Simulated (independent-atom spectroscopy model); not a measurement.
# Angle-resolved photoemission from 6.5 nm Be on GaN

Model calculation of the angle-resolved photoelectron peak ratio of a uniform film on a substrate, with effective attenuation lengths from TPP-2M inelastic mean free paths (nominal band gaps) corrected for elastic scattering by the single-scattering albedo, Dirac-Hartree-Slater cross sections, magic-angle geometry in the dipole approximation. Angles are from the surface normal. Film Be (1.65 g/cm³) on GaN (6.15 g/cm³), photon energy 1486.7 eV, peaks Be 1s (film) and Ga 2p3/2 (substrate).

Attenuation lengths: 3.13 nm for the film peak in the film, 1.08 nm for the substrate peak in the film and 0.707 nm in the substrate.

The ratio is R = R∞·[1 − exp(−d/(L_f cos θ))]/exp(−d/(L_s cos θ)), with L_f and L_s the first two lengths and R∞ = 0.1002 the ratio of the bulk signals, which holds the third.

```csv
emission angle (°),film/substrate ratio
0,36.0
10,39.7
20,53.9
30,95.0
40,242
```
